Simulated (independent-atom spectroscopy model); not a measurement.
**Angle-resolved photoemission from 0.32 nm Ga₂O₃ on SiC**

Model calculation of the angle-resolved photoelectron peak ratio of a uniform film on a substrate, with effective attenuation lengths from TPP-2M inelastic mean free paths (nominal band gaps) corrected for elastic scattering by the single-scattering albedo, Dirac-Hartree-Slater cross sections, magic-angle geometry in the dipole approximation. Angles are from the surface normal. Film Ga₂O₃ (5.29 g/cm³) on SiC (3.21 g/cm³), photon energy 1486.7 eV, peaks Ga 2p3/2 (film) and C 1s (substrate).

Attenuation lengths: 0.749 nm for the film peak in the film, 1.94 nm for the substrate peak in the film and 2.32 nm in the substrate.

The ratio is R = R∞·[1 − exp(−d/(L_f cos θ))]/exp(−d/(L_s cos θ)), with L_f and L_s the first two lengths and R∞ = 4.890 the ratio of the bulk signals, which holds the third.

```csv
emission angle (°),film/substrate ratio
0,2.01
10,2.04
20,2.13
30,2.31
40,2.59
45,2.80
50,3.07
55,3.43
```
